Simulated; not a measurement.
NaLaS2:
```cif
data_La4Na4S8
_chemical_formula_sum 'Na4 La4 S8'
_space_group_name_H-M_alt 'I41/amd :1'
_space_group_IT_number 141
_space_group_name_Hall 'I 4bw 2bw -1bw'
_cell_length_a 5.79645
_cell_length_b 5.79645
_cell_length_c 12.16848
_cell_angle_alpha 90.000
_cell_angle_beta 90.000
_cell_angle_gamma 90.000
loop_
_atom_site_label
_atom_site_type_symbol
_atom_site_symmetry_multiplicity
_atom_site_Wyckoff_symbol
_atom_site_fract_x
_atom_site_fract_y
_atom_site_fract_z
_atom_site_occupancy
Na1 Na 4 a 0.00000 0.00000 0.00000 1
La1 La 4 b 0.00000 0.00000 0.50000 1
S1 S 8 e 0.00000 0.00000 0.26291 1
```
(The calculation used a cell of 8 atoms; values per cell refer to that cell.)

This is the r²SCAN-relaxed structure.

**Question.** All from DFT-r²SCAN with PAW potentials, unless another level is named. Predict the Bader charges.

**Answer.** Na +0.87, La +1.93, S -1.40 e.

Space group I4_1/amd. The first step of the workflow began from a Materials Project structure, measured or hypothetical; the Crystallography Open Database copy checked does not list it. Its standing as an ambient phase is unchecked. The cell was relaxed with r²SCAN under the symmetry of its start; its stability against distortions is not shown here. Scalar-relativistic: spin–orbit coupling is off unless named, which matters more the heavier the elements.

Potentials: the later of the program's two PAW sets.
